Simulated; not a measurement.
Phonons of PbTe (rock salt) at Γ, L = (0.5, 0.0, 0.0), X = (0.5, 0.5, 0.0).

PbTe (rock salt)

```xyz
2
Lattice="0.0000 3.1899 3.1899 3.1899 0.0000 3.1899 3.1899 3.1899 0.0000" Properties=species:S:1:pos:R:3 pbc="T T T"
Te     3.1899     3.1899     3.1899
Pb     0.0000     0.0000     0.0000
```

Computed with LDA (plane waves to 420 eV, PAW, scalar-relativistic). DFPT wavenumbers on a 10×10×10 k mesh, in cm⁻¹; i marks imaginary ones, q is in fractions of the reciprocal vectors of the cell shown, and the three acoustic modes at Γ are left out. The non-analytic (LO-TO) term is not included, so polar modes at Γ have their transverse values. The program warned that its band solver left a few bands short of their tolerance. PbTe was relaxed with its symmetry unable to fall. Spin-orbit coupling is left out, though Pb and Te are heavy. The relaxation of PbTe began in Pnma and ended in this group.

| q | wavenumbers (cm⁻¹) |
|---|---|
| Γ | 46 (×3) |
| L = (0.5, 0.0, 0.0) | 59 (×2), 93, 100 (×2), 109 |
| X = (0.5, 0.5, 0.0) | 25 (×2), 34, 77 (×2), 84 |

The structure shows no imaginary mode at these points (lowest 25 cm⁻¹ at X = (0.5, 0.5, 0.0)); other wave vectors were not tested.

Highest mode: 109 cm⁻¹ at L = (0.5, 0.0, 0.0).
